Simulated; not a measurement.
Phonons of CaTiO3 (cubic perovskite) at Γ, X = (0.5, 0.0, 0.0), M = (0.5, 0.5, 0.0), R = (0.5, 0.5, 0.5).

CaTiO3 (cubic perovskite)

```
CELL_PARAMETERS angstrom
      3.84142     0.00000     0.00000
      0.00000     3.84142     0.00000
      0.00000     0.00000     3.84142
ATOMIC_POSITIONS crystal
  Ca 0.00000 0.00000 0.00000
  Ti 0.50000 0.50000 0.50000
  O  0.00000 0.50000 0.50000
  O  0.50000 0.50000 0.00000
  O  0.50000 0.00000 0.50000
```

Method: PBEsol (plane waves to 420 eV, PAW, scalar-relativistic). Harmonic phonons by density-functional perturbation theory on a 8×8×8 k mesh, in cm⁻¹; i marks imaginary ones, q is in fractions of the reciprocal vectors of the cell shown, and the three acoustic modes at Γ are left out. The non-analytic (LO-TO) term is not included, so polar modes at Γ have their transverse values. CaTiO3 is run without spin polarisation. CaTiO3 was relaxed with its symmetry unable to fall. The PAW data are the program's earlier set. This is a high-temperature form of CaTiO3.

| q | wavenumbers (cm⁻¹) |
|---|---|
| Γ | 142i (×3), 148 (×3), 174 (×3), 586 (×3) |
| X = (0.5, 0.0, 0.0) | 43 (×2), 85 (×2), 130 (×2), 200, 210, 262, 284 (×2), 529, 565 (×2), 810 |
| M = (0.5, 0.5, 0.0) | 197i, 19 (×2), 76, 127, 234 (×2), 280 (×2), 438, 495 (×2), 542, 574, 853 |
| R = (0.5, 0.5, 0.5) | 208i (×3), 95 (×3), 424 (×3), 446 (×3), 545 (×2), 889 |

The structure is unstable at this level: the lowest mode is 208i cm⁻¹ at R = (0.5, 0.5, 0.5).

Highest mode: 889 cm⁻¹ at R = (0.5, 0.5, 0.5).
